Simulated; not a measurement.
InP:
```cif
data_In2P2
_chemical_formula_sum 'In2 P2'
_space_group_name_H-M_alt 'P63mc'
_space_group_IT_number 186
_space_group_name_Hall 'P 6c -2c'
_cell_length_a 4.14878
_cell_length_b 4.14878
_cell_length_c 6.80899
_cell_angle_alpha 90.000
_cell_angle_beta 90.000
_cell_angle_gamma 120.000
loop_
_atom_site_label
_atom_site_type_symbol
_atom_site_symmetry_multiplicity
_atom_site_Wyckoff_symbol
_atom_site_fract_x
_atom_site_fract_y
_atom_site_fract_z
_atom_site_occupancy
In1 In 2 b 0.33333 0.66667 0.00021 1
P1 P 2 b 0.33333 0.66667 0.37479 1
```

Relaxed with PBEsol.

Question: Decompose the optical modes at the zone centre into irreducible representations, and say which are infrared and Raman allowed.

Answer: Point group 6mm: Γ_opt = A1 + 2B1 + E1 + 2E2. Infrared: A1, E1. Raman: A1, E1, E2.

Question: Assign frequencies (DFPT, DFT-PBEsol with PAW potentials; without the LO–TO term).

Answer: E2 50, B1 161, A1 294, E2 298, E1 299, B1 327 cm⁻¹.

Subscripts of B labels follow the axes of the standard setting.

Space group P6_3mc (wurtzite). The first step of the workflow began from a Materials Project structure, measured or hypothetical; the Crystallography Open Database copy checked does not list it. It is not the phase usual at ambient conditions (space group No. 216). The PBEsol relaxation kept the symmetry of its start; of distortions, only those at the zone centre were tested.

Potentials: the later of the program's two PAW sets.
